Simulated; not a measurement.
PbI2 (CdI2 type)

```xyz
3
Lattice="4.5599 0.0000 0.0000 -2.2800 3.9490 0.0000 0.0000 0.0000 7.0539" Properties=species:S:1:pos:R:3 pbc="T T T"
Pb     0.0000     0.0000     0.0000
I      0.0000     2.6327     1.8814
I      2.2800     1.3163     5.1725
```

E(V) scan at fixed shape, V₀ the volume above. The atoms relax within the cell's symmetry.

Computed with r2SCAN+rVV10 (plane waves to 500 eV, PAW, scalar-relativistic). k mesh 8×8×5 (Γ-centred), Fermi-Dirac smearing 0.05 eV. E stands for the smeared free energy. Compression counts positive. With the shape held, the modulus is that of even scaling; a crystal free to change shape is softer. PbI2 was relaxed with its symmetry unable to fall. Spin-orbit coupling is left out, though I and Pb are heavy. ΔE is measured from the relaxed starting cell.

```csv
V (Å³/atom),ΔE (meV/atom)
39.800,8.2
40.435,withheld
41.070,1.9
41.705,0.5
42.340,0.0
42.975,0.4
43.610,1.6
44.246,3.4
44.881,5.8
```

**Question.** Fit a third-order Birch-Murnaghan form (E₀, V₀, B₀, B₀′ free) to the given rows and predict ΔE at V = 40.435.

**Answer.** Least squares on the 8 given rows: ΔE = E₀ + (9V₀B₀/16)·y²·[2 + (B₀′ − 4)y], y = (V₀/V)^(2/3) − 1, with V₀ = 42.348 Å³/atom, B₀ = 14.40 GPa (160.2 GPa = 1 eV/Å³; the term in eV is multiplied by 1000), B₀′ = 7.38, E₀ = 0.02 meV/atom; root-mean-square residual 0.02 meV/atom. At 40.435 the fit gives 4.4 meV/atom; the calculation gives 4.4 meV/atom, the same to the digits shown. For the pressure the fit gives 0.79 GPa against the computed 0.79 GPa.

(Under strain, the slope of the energy per volume gives the stress and its curvature an elastic modulus.)
